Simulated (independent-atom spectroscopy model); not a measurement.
## Microprobe k-ratios of SrVO₃

Material: SrVO₃, density 5.467 g/cm³ (from a cell in the Crystallography Open Database). k-ratios are calculated against notional pure-element standards by Monte Carlo with 8000 tracks; absorption is included, secondary fluorescence is not, and H to Be give no line. Absorption of lines under 1 keV comes from tables that are poor there, so their k-ratios are uncertain by tens of per cent; lines near an edge of the matrix are ill-defined too.

Beam 20 keV at normal incidence, take-off angle 52.5°.

```
 line  mass share (%)  k-ratio  k / mass fraction  escaping fraction  mean depth (nm)
Sr Lα            47.0    0.401               0.85               0.70              530
 V Kα            27.3    0.253               0.93               0.93              460
 O Kα            25.7   0.0544               0.21               0.10              580
```

Run: 1.1 s of CPU time on 1 thread of Intel(R) Xeon(R) Processor @ 2.60GHz (shared host), peak memory 0.87 GiB. The time includes the standards where they had not yet been cached.
